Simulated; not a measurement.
The cell whose phonons are given is a generated cell of ZnCu: the first start was made by placing the elements on the sites of a structure type, and the end was not matched to a known phase here, so it may be hypothetical. Known forms of ZnCu include space group No. 221.

Phonons of a relaxed structure of ZnCu by density-functional perturbation theory (low response-accuracy setting, no LO–TO term) at Γ and zone-boundary points with q components 0 or ½ of the primitive reciprocal vectors. Computed with PBE (plane waves to 420 eV, PAW, scalar-relativistic). Γ-centred k-mesh 22×22×22, Fermi–Dirac smearing 0.05 eV. The values are rounded to 5 cm⁻¹; in metals and narrow-gap cells they move by 10 % and more with mesh and smearing.

```xyz
2
Lattice="-1.2853 2.1822 2.5760 1.2853 -2.1822 2.5760 1.2853 2.1822 -2.5760" Properties=species:S:1:pos:R:3 pbc="T T T"
Cu     0.0000     0.0000     0.0000
Zn     0.0000     0.0000     2.5760
```

Space group Immm (No. 71).

**Question.** Are there soft modes? Where, and how strong?

**Answer.** It is dynamically unstable: imaginary modes at T (½, ½, 0) (85i cm⁻¹).

**Question.** Give the phonon wavenumbers.

**Answer.** 
```csv
q,wavenumbers (cm⁻¹; i marks imaginary)
Γ,"0 (×3), 125, 155, 225"
"S (½, 0, 0)","85, 90, 95, 120, 160, 170"
"R (0, ½, 0)","100 (×2), 150, 155, 190, 215"
"T (½, ½, 0)","85i, 105, 135, 155, 215, 235"
```

**Question.** The atoms are displaced along the most unstable mode at T (½, ½, 0) (largest move 0.15 Å) and cell and atoms are relaxed. What results?

**Answer.** The pattern moves Cu by 0.96, Zn by 1.00 (largest amplitude of each element, relative to the largest of all) and lowers the symmetry to C2/c (No. 15) in a cell of 4 atoms. On relaxation it does not go back: it reaches I4₁/amd (No. 141), 0.21 eV/atom below the parent; volume -9.8 %.

Space group I4₁/amd, origin choice 1 (No. 141); a = b = 3.6569 Å, c = 7.8008 Å, α = β = γ = 90.00°

| atom | site | symmetry | x | y | z |
|---|---|---|---|---|---|
| Cu | 4a | -4m2 | 0.0000 | 0.0000 | 0.0000 |
| Zn | 4b | -4m2 | 0.0000 | 0.0000 | 0.5000 |
(The calculation used a cell of 4 atoms; values per cell refer to that cell.)

No spin polarisation in the result.
